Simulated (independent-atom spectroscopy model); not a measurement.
**X-ray reflectivity of LiNbO₃ / InP**

Calculated: specular X-ray reflectivity by Parratt recursion with Névot-Croce roughness and Henke factors; no beam divergence or background; θ is the grazing angle of incidence, not 2θ. Photon energy 8047.8 eV; layers from the top.

```
 layer  density (g/cm³)  thickness (nm)  roughness of its top (nm)
LiNbO₃             4.37            27.1                       0.69
   InP             4.81       substrate                       0.66
```

(θ (°), log₁₀ R): (0.090, -0.01), (0.130, -0.02), (0.170, -0.02), (0.210, -0.04), (0.250, -0.06), (0.290, -0.19), (0.330, -0.86), (0.370, -1.30), (0.410, -1.61), (0.450, -1.73), (0.490, -2.03), (0.530, -2.25), (0.570, -2.31), (0.610, -2.49), (0.650, -2.73), (0.690, -2.81), (0.730, -2.87), (0.770, -3.06), (0.810, -3.25), (0.850, -3.28), (0.890, -3.35), (0.930, -3.55), (0.970, -3.69), (1.010, -3.70), (1.050, -3.78), (1.090, -3.98), (1.130, -4.11), (1.170, -4.11), (1.210, -4.19), (1.250, -4.39), (1.290, -4.50), (1.330, -4.50), (1.370, -4.59), (1.410, -4.79), (1.450, -4.89), (1.490, -4.89), (1.530, -4.98), (1.570, -5.18), (1.610, -5.28), (1.650, -5.28), (1.690, -5.37), (1.730, -5.57), (1.770, -5.68), (1.810, -5.67), (1.850, -5.76), (1.890, -5.97), (1.930, -6.08), (1.970, -6.08), (2.010, -6.16), (2.050, -6.37)

The reflectivity stays below one half from 0.33° on. Away from its ends the grid shows no minima deeper than 0.02 in log₁₀ R, and log₁₀ R is -6.4 at 2.05°.
